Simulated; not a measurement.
A relaxation computed with an electronic-structure code, from input to last step.

```yaml
crystal:
  lattice:
    - [-2.0298552177, 2.0298552177, 4.9081394656]
    - [2.0298552177, -2.0298552177, 4.9081394656]
    - [2.0298552177, 2.0298552177, -4.9081394656]
  atoms:
    - { symbol: "Y", position: [0.0, 0.0, 0.0] }
    - { symbol: P, position: [0.3887626629, 0.3887626629, 0.0] }
    - { symbol: P, position: [0.6112373371, 0.6112373371, 0.0] }
    - { symbol: Pd, position: [0.75, 0.25, 0.5] }
    - { symbol: Pd, position: [0.25, 0.75, 0.5] }
basis:
  ecutwfc: 420
kpoints:
  mp_grid: { grid: [12, 12, 12] }
hamiltonian:
  xc: pbe
scf:
  occupations: { method: gaussian, width: 0.1 }
output:
  forces: true
  stress: true
  eigenvalues: true
relax:
  adjacent_minimum: "off"
  f_tol: 0.01
  max_steps: 30
  cell: { stress_tol: 0.1, fix: [volume] }
```

```bash
dft run input.yaml --threads 2 --pin off --max-ram 5120MiB --backend cpu --events-out ev --progress --plain --runs-dir out
```

These are results of an electronic-structure code, DFT PBE, scalar-relativistic, plane waves, PAW, not measurements.

The volume is held at 0.97 times that of the relaxed cell.

Of 4 frames 3 are shown, positions in Å and forces in eV/Å; the SCF threshold varies from step to step. Steps run on the plane waves of an earlier cell, with a Pulay correction in the pressure. The basis is chosen afresh for the last frame, the zero of the energies, and at times for earlier ones too; energy and pressure step there, also at an unchanged geometry.

```xyz
5
Lattice="-2.0299 2.0299 4.9081 2.0299 -2.0299 4.9081 2.0299 2.0299 -4.9081" Properties=species:S:1:pos:R:3:forces:R:3 pbc="T T T" step=1 free_energy_over_end_meV_per_atom=0.16 pressure_GPa=4.42
Y     0.0000    0.0000    0.0000    0.0000    0.0000    0.0000
P     0.0000    0.0000    3.8162    0.0000    0.0000    0.0799
P     0.0000    0.0000    6.0001    0.0000    0.0000   -0.0799
Pd    0.0000    2.0299    2.4541    0.0000    0.0000    0.0000
Pd    2.0299    0.0000    2.4541    0.0000    0.0000    0.0000
5
Lattice="-2.0270 2.0270 4.9220 2.0270 -2.0270 4.9220 2.0270 2.0270 -4.9220" Properties=species:S:1:pos:R:3:forces:R:3 pbc="T T T" step=2 free_energy_over_end_meV_per_atom=0.02 pressure_GPa=4.35
Y     0.0000    0.0000    0.0000    0.0000    0.0000    0.0000
P     0.0000    0.0000    3.8308    0.0000    0.0000    0.0363
P     0.0000    0.0000    6.0132    0.0000    0.0000   -0.0363
Pd    0.0000    2.0270    2.4610    0.0000    0.0000    0.0000
Pd    2.0270    0.0000    2.4610    0.0000    0.0000    0.0000
5
Lattice="-2.0257 2.0257 4.9284 2.0257 -2.0257 4.9284 2.0257 2.0257 -4.9284" Properties=species:S:1:pos:R:3:forces:R:3 pbc="T T T" step=4 free_energy_over_end_meV_per_atom=0.00 pressure_GPa=4.31
Y     0.0000    0.0000    0.0000    0.0000    0.0000    0.0000
P     0.0000    0.0000    3.8380    0.0000    0.0000    0.0026
P     0.0000    0.0000    6.0188    0.0000    0.0000   -0.0026
Pd    0.0000    2.0257    2.4642    0.0000    0.0000    0.0000
Pd    2.0257    0.0000    2.4642    0.0000    0.0000    0.0000
```

It took 47 s on 2 threads of Arm Neoverse V2, on a shared host, peak memory 0.64 GiB.